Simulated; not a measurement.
MoS₂ at a changed volume — quadrupolar parameters

The cell is an entry of the Crystallography Open Database (COD), relaxed with PBE at fixed cell and then changed (volume scaled by 0.98, ions relaxed).

Space group P6_3/mmc (No. 194); a = 3.1189, c = 12.4459 Å, γ = 120.00°.

```csv
site,Wyckoff,site symmetry,x,y,z
Mo,2c,-6m2,0.3333,0.6667,0.2500
S,4f,3m.,0.3333,0.6667,0.6231
```

One atom of each set is listed.

Computed with an electronic-structure code: DFT, PBE, plane waves and PAW, scalar-relativistic, collinear spin, 420 eV cutoff, Γ-centred 16×16×4 k-points, Fermi–Dirac smearing 0.02 eV. Start moments as typed (μB): 2 on each Mo, none on the rest.

Conventions: |V_zz| ≥ |V_yy| ≥ |V_xx|, η = (V_xx − V_yy)/V_zz, C_Q = eQV_zz/h. ν_Q = 3|C_Q|/[2I(2I − 1)].

Mo-95: I = 5/2, Q = -22.00 mb; 33S: I = 3/2, Q = -69.40 mb. Q values from Pyykkö, Mol. Phys. 116, 1328 (2018).

```json
{"site": "Mo", "atoms": "2", "first shell": "6 S at 2.40 Å", "C_Q (MHz)": "3.65", "η": "0.00", "ν_Q (MHz)": "0.548"}
{"site": "S", "atoms": "4", "first shell": "3 Mo at 2.40 Å", "C_Q (MHz)": "8.45", "η": "0.00", "ν_Q (MHz)": "4.22"}
```

An axis of threefold or higher order runs through Mo and S, so V_zz lies along it and η is zero.

Without spin–orbit coupling (the program notes it for Mo) the gradients can shift by some per cent, and by up to a factor of two, as the program warns. At this changed cell the PBE pressure is 5 GPa. The start moments die out, and the run ends without spin.

The relaxation (4 steps) took 38 s of wall time (38 s of CPU time) and 0.89 GiB at its peak, on 1 thread of AMD EPYC 9R45 (Zen 5) (x86_64; 16 cores open to the job, memory cap 3.0 GiB, no GPU), a shared host with a load of 0.2 a core.
